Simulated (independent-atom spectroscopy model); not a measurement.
Calculated thin-foil intensities (RBEB ionisation, xraylib yields and rates) for an ideal detector. Only a fixed set of main lines is modelled (Kα, Kβ; from Sc Lℓ, Lη, Lα, Lβ1-4,6,15, Lγ1-3; from Gd Mα and Mβ, which are rough), and Siegbahn partners within 80 eV are merged at their weighted mean. Lines under 0.5 % are left out. Conditions: 100 keV beam, spectrum up to 20 keV.

**Question.** Which composition gives this spectrum?

```
energy (keV)  relative intensity
       0.678                 2.9
       0.693                0.77
       0.776                33.0
       0.791                 9.4
       0.866                 1.8
       1.740               100.0
       1.836                 2.8
       4.633                 1.4
       5.228                34.0
       5.722                14.8
       5.723                 2.2
       5.829                 3.3
       6.090                 5.6
       6.604                 2.5
       6.894                 1.3
       6.925                34.9
       7.649                 4.7
```

In this model the signal per atom, relative to the largest, is 1.00 for the peak at 6.925, 0.954 for the peak at 1.740, 0.973 for the peak at 5.228.

A. NdCo₂Si₂
B. NdCoSi₃
C. Nd₅CoSi₂
D. NdCo₉Si₄

**Answer.** B. Assignments: 0.678 Co Lℓ, 0.693 Co Lη, 0.776 Co Lα1,2, 0.791 Co Lβ1, 0.866 Co Lβ3,4, 1.740 Si Kα1,2, 1.836 Si Kβ1,3, 4.633 Nd Lℓ, 5.228 Nd Lα1,2, 5.722 Nd Lβ1, 5.723 Nd Lβ4, 5.829 Nd Lβ3, 6.090 Nd Lβ2,15, 6.604 Nd Lγ1, 6.894 Nd Lγ2,3, 6.925 Co Kα1,2, 7.649 Co Kβ1,3. Intensity over signal per atom gives Co 34.9/1.00 ≈ 35, Si 100.0/0.954 ≈ 100, Nd 34.0/0.973 ≈ 35, in the ratio 1 : 3 : 1.
